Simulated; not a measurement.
CdGa$_{2}$Te$_{4}$:
```
CdGa2Te4
1.0
   -3.13345     3.13345     6.00387
    3.13345    -3.13345     6.00387
    3.13345     3.13345    -6.00387
Cd Ga Te
1 2 4
Cartesian
  0.00000   0.00000   0.00000
  3.13345   0.00000   3.00193
  0.00000   0.00000   6.00387
  4.54570   1.58499  -1.65684
  1.58499   1.72119   1.65684
 -1.41225   1.54846   4.34703
  1.54846   1.41225   7.66071
```

Relaxed with PBE. Special points in fractions of this cell's reciprocal vectors: Γ (0.000, 0.000, 0.000); X (0.000, 0.000, 0.500); P (0.250, 0.250, 0.250); N (0.000, 0.500, 0.000); M (0.500, 0.500, -0.500); S (0.318, 0.682, -0.318); S0 (-0.318, 0.318, 0.318); R (-0.136, 0.136, 0.500); G (0.500, 0.500, -0.136).

Task: List the band energies nearest the valence-band maximum at these points for DFT-PBE with PAW potentials.

Result: In eV from the valence-band maximum; about four levels below and three above (degenerate sets whole), none deeper than 8.9 eV; points with the same levels are listed once.

```json
[
 {"k": "Γ", "below": "-1.68 -1.68 -0.13 0.00 0.00", "above": "1.05 1.86 2.52"},
 {"k": "X", "below": "-0.88 -0.70 -0.47 -0.43", "above": "1.26 1.45 2.84"},
 {"k": "P", "below": "-0.87 -0.84 -0.66 -0.63", "above": "1.69 1.94 2.28"},
 {"k": "N", "below": "-1.52 -1.10 -0.97 -0.42", "above": "2.24 2.51 3.34"},
 {"k": "M", "below": "-1.26 -1.26 -0.84 -0.84", "above": "1.39 1.50 2.46 2.46"},
 {"k": "S", "below": "-1.42 -1.32 -0.64 -0.47", "above": "1.81 2.36 2.96"},
 {"k": "R", "below": "-0.97 -0.75 -0.72 -0.51", "above": "1.56 1.76 3.02"}
]
```

Space group I-4. The first step of the workflow began from a Materials Project structure, measured or hypothetical; the Crystallography Open Database files this formula in space group No. 82, but the cells were not matched. Whether it is the stable phase at ambient conditions was not checked. The cell was relaxed with PBE under the symmetry of its start; its stability against distortions is not shown here. Scalar-relativistic: spin–orbit coupling is off unless named, which matters more the heavier the elements.

Potentials: the later of the program's two PAW sets.
